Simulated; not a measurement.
An input:

Input:
```yaml
crystal:
  lattice:
    - [-2.4448842174, 3.9003615583, 1.6555293399]
    - [2.4448842174, -3.9003615583, 1.6555293399]
    - [2.4448842174, 3.9003615583, -1.6555293399]
  atoms:
    - { symbol: C, position: [0.9113037778, 0.0, 0.4113037778] }
    - { symbol: C, position: [0.0886962222, 0.5, 0.0886962222] }
    - { symbol: C, position: [0.0886962222, 0.0, 0.5886962222] }
    - { symbol: C, position: [0.9113037778, 0.5, 0.9113037778] }
    - { symbol: C, position: [0.9498159193, 0.8770894706, 0.0727264487] }
    - { symbol: C, position: [0.3043630219, 0.8770894706, 0.4272735513] }
    - { symbol: C, position: [0.0501840807, 0.1229105294, 0.9272735513] }
    - { symbol: C, position: [0.6956369781, 0.1229105294, 0.5727264487] }
kpoints:
  mp_grid: { grid: [15, 15, 15] }
basis: { xc_grid: 2 }
hamiltonian:
  xc: pbe
  pseudopotentials: { paw: { folder: ./paw }, kind: paw }
scf:
  occupations: { method: gaussian, width: 0.05 }
relax:
  f_tol: 0.01
  max_steps: 60
  cell: { stress_tol: 0.03 }
output: { eigenvalues: true }
```

**Question.** How many symmetry operations and irreducible k-points will the run report?

**Answer.** 8 operations, 512 of 3375 k-points.

**Question.** With a cutoff of 420 eV, how many plane waves at Γ?

**Answer.** 1233.

It took around 5 core-minutes (rough) on shared server cores.

Space group Imma. The start of the workflow was typed in or built on a structure type; neither database checked (COD, Materials Project) lists it. It is not the phase usual at ambient conditions (space group No. 194, 227). Symmetry was held in the PBE relaxation; its stability against distortions is not shown here.

Potentials: the earlier of the program's two PAW sets.

The program is a plane-wave DFT code.
